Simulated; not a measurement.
# How far is this InAg2B2 from the hull?

The calculation used DFT PBE, scalar-relativistic, plane waves, PAW. Settings: cutoff 420 eV, Γ-centred meshes spaced at most about 0.3 Å⁻¹, and about 0.25 Å⁻¹ or finer for metals (2π included), Gaussian smearing. No spin polarisation.

Energies over the elements count from the elements' standard structures at the same level, with no fitted energy shifts.

All energies are static (0 K, no zero-point motion).

The competitors are the elements and 9 reference phases of this chemical system (from databases or known types, among them Ag3B, AgB2, In2Ag, In3B, In4Ag9, InAg, InAg3, InAg4), relaxed at the same level; other known phases may be missing.

The candidate was reached from: TlCo2Se2 type (I4/mmm).

```xyz
5
Lattice="-1.4538 1.4538 8.5098 1.4538 -1.4538 8.5098 1.4538 1.4538 -8.5098" Properties=species:S:1:pos:R:3 pbc="T T T"
In    0.0000    0.0000    0.0000
Ag    0.0000    0.0000    6.2253
Ag    0.0000    0.0000   10.7943
B     0.0000    1.4538    4.2549
B     1.4538    0.0000    4.2549
```

Question: Is it stable, and against what?

Answer: Not stable. Its formation energy is 0.709 eV/atom. The lowest competing mixture at this composition is this:

```tsv
phase	space group	source	share of atoms	ΔE_f (eV/atom)
B	-	element	0.4000	0.000
In2Ag	I4/mcm (No. 140)	Materials Project	0.0429	-0.040
In4Ag9	P-43m (No. 215)	Materials Project	0.5571	-0.053
```

The mixture lies at -0.031 eV/atom, and the candidate lies 0.74 eV/atom above it. The candidate matches no cell in the subsets of the Crystallography Open Database and the Materials Project at hand. The margin is far too high for a likely synthesis.
